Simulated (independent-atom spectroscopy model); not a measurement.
Electron backscattering and penetration of MgCrF₆

Material: MgCrF₆, density 3.214 g/cm³ (from a cell in the Crystallography Open Database). Simulated by single-scattering Monte Carlo in a thick homogeneous target (6000 tracks per energy, so values carry statistical noise): Dirac partial-wave elastic cross sections of free atoms and continuous slowing down by the Joy-Luo formula, without straggling or secondary electrons. Tracks are followed down to 3 % of the beam energy or 100 eV, whichever is larger.

Input settings:

```yaml
task: "sem"
elements: ["Mg", "Cr", "F"]
counts: [1, 1, 6]
density: 3.214   # g/cm^3
beam_energy: [3, 7, 15]   # keV
tilt: 70   # deg
```

Beam tilt 70° from the normal.

| beam (keV) | backscatter coefficient | mean exit energy / beam energy | depth holding 99 % of tracks (nm) | median deposition depth (nm) | radius holding 90 % of exits (nm) |
| --- | --- | --- | --- | --- | --- |
| 3 | 0.47 | 0.72 | 95 | 22 | 74 |
| 7 | 0.46 | 0.75 | 380 | 92 | 290 |
| 15 | 0.47 | 0.76 | 1400 | 360 | 1100 |

Run: 0.47 s of CPU time on 1 thread of Intel(R) Xeon(R) Processor @ 2.60GHz (shared host), peak memory 0.87 GiB.
